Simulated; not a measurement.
## GaB5Sb6: balancing the decomposition

These are results of an electronic-structure code, DFT PBE, scalar-relativistic, plane waves, PAW, not measurements. Settings: cutoff 420 eV, Γ-centred meshes spaced at most about 0.3 Å⁻¹, and about 0.25 Å⁻¹ or finer for metals (2π included), Gaussian smearing. No spin polarisation.

The zero of energy is the elements' standard structures at the same level; no fitted shifts are applied.

These are static total energies at zero pressure. These runs have no spin–orbit coupling, which can matter for Sb.

A trial structure of GaB5Sb6 (reached from: Ga and B ordered on zinc blende sites; relaxed: space group P-4m2 (No. 115), a = 3.818 Å, c = 16.450 Å) has a formation energy of 0.353 eV/atom. At its composition the lowest mixture among the elements and 3 reference phases computed alike (others may be missing) consists of these:

```json
{"phase": "B (solid)", "source": "element", "ΔE_f (eV/atom)": "0.000"}
{"phase": "Sb (solid)", "source": "element", "ΔE_f (eV/atom)": "-0.002"}
{"phase": "GaSb (F-43m)", "source": "COD", "ΔE_f (eV/atom)": "-0.166"}
```

The lowest database cell of Sb (-0.002) lies slightly below the reference, hence the non-zero entry.

Question: Write the balanced decomposition and find its energy per atom, per formula unit and per mole of formula units.

Answer: Balancing Ga, B and Sb gives GaB5Sb6 → 5 B + 5 Sb + GaSb. The left side holds 12 atoms, and the products take 5/12 (B), 5/12 (Sb) and 2/12 (GaSb) of them. The mixture therefore lies at 5/12 × (0.000) + 5/12 × (-0.002) + 2/12 × (-0.166) = -0.029 eV/atom. The reaction energy is -0.029 − (0.353) = -0.382 eV/atom. Times 12 atoms that is -4.584 eV per GaB5Sb6, and times 96.485 it is -442 kJ per mole of GaB5Sb6. Decomposition is downhill, so the trial structure is unstable against this mixture.
